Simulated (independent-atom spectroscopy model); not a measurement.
## KTeF₅: neutron scattering length density

Material: KTeF₅, density 3.648 g/cm³ (from a DFT-relaxed cell). Calculated from tabulated bound coherent scattering lengths (real part) and cross sections, with absorption scaled as 1/v; nuclear scattering only.

Wavelength 10 Å.

| Item | Value |
| --- | --- |
| Scattering length density | 3.16 × 10⁻⁶ Å⁻² |
| Critical q | 0.0126 Å⁻¹ |
| Absorption coefficient | 0.320 cm⁻¹ |
| Incoherent coefficient | 0.00306 cm⁻¹ |
| N × coherent cross section (no crystal structure) | 0.218 cm⁻¹ |
| 1/e length, absorption and incoherent | 31.0 mm |
| X-ray scattering length density at Cu Kα (rₑNΣf₁, Henke) | 27.6 × 10⁻⁶ Å⁻² |
